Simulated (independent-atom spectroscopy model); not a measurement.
**Ion backscattering of SrSnPt**

Material: SrSnPt, density 9.269 g/cm³ (from a cell in the Crystallography Open Database). Simulated ion backscattering from a thin film (Rutherford cross sections with L'Ecuyer screening, mean atomic weights, no energy loss or resonances); ideal resolution, and atoms about as light as the ion give no peak.

Conditions: 1.5 MeV ⁴He ions, scattering angle 160°.

| energy (keV) | assignment | relative intensity | kinematic factor | cross section (b/sr) |
| --- | --- | --- | --- | --- |
| 1256 | Sr | 24.0 | 0.8375 | 3.49 |
| 1316 | Sn | 41.4 | 0.8773 | 6.03 |
| 1385 | Pt | 100.0 | 0.9235 | 14.6 |

Question: How do the shares of the listed intensity compare with the atomic fractions?

Answer: Pt: 60.4 % of the intensity, 33.3 % of the atoms; Sn: 25.1 % of the intensity, 33.3 % of the atoms; Sr: 14.5 % of the intensity, 33.3 % of the atoms. The Rutherford cross section grows roughly as Z².
